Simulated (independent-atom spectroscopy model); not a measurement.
Computed as the mass-weighted sum of elemental attenuation coefficients from the Elam tables.

Task: What fraction of a narrow beam of 10 keV photons passes 0.0029 mm of ThAl₃Ni₂ (density 7.291 g/cm³)?

Result: The formula mass is 430.3 g/mol (xraylib weights).

```
element  atoms  mass fraction  μ/ρ (cm²/g)  product
     Th      1         0.5392        168.9    91.08
     Al      3         0.1880        26.21    4.929
     Ni      2         0.2728        209.0    57.00
```

The sum is μ/ρ = 153.0 cm²/g, so μ = 1116 cm⁻¹ and the transmission is exp(−μt) = 0.724.
